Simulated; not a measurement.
CsHgF3:
```
CELL_PARAMETERS angstrom
      4.57144     0.00000     0.00000
      0.00000     4.57144     0.00000
      0.00000     0.00000     4.57144
ATOMIC_POSITIONS crystal
  Cs 0.00000 0.00000 0.00000
  Hg 0.50000 0.50000 0.50000
  F  0.00000 0.50000 0.50000
  F  0.50000 0.00000 0.50000
  F  0.50000 0.50000 0.00000
```

Relaxed with PBEsol. Special points in fractions of this cell's reciprocal vectors: Γ (0.000, 0.000, 0.000); X (0.000, 0.500, 0.000); M (0.500, 0.500, 0.000); R (0.500, 0.500, 0.500).

List the band energies nearest the valence-band maximum at these points for PBEsol with spin–orbit coupling in a plane-wave PAW code.

In eV from the valence-band maximum; about four levels below and three above (degenerate sets whole), none deeper than 8.9 eV; points with the same levels are listed once.

```csv
k,below,above
Γ,-2.20 -2.20 -2.20 -2.20,0.42 0.42 6.39 6.39 6.39 6.39
X,-1.89 -1.89 -1.81 -1.81,3.08 3.08 6.05 6.05
M,-1.94 -1.94 -0.01 -0.01,4.07 4.07 7.52 7.52
R,0.00 0.00 0.00 0.00,5.38 5.38 5.39 5.39
```

Space group Pm-3m (cubic perovskite). The workflow started from a Materials Project entry (that database holds measured and hypothetical structures alike); the Crystallography Open Database files this formula in space group No. 221, but the cells were not matched. Its standing as an ambient phase is unchecked. The cell was relaxed with PBEsol under the symmetry of its start; whether a distortion lowers the energy is not shown.

Potentials: the later of the program's two PAW sets.
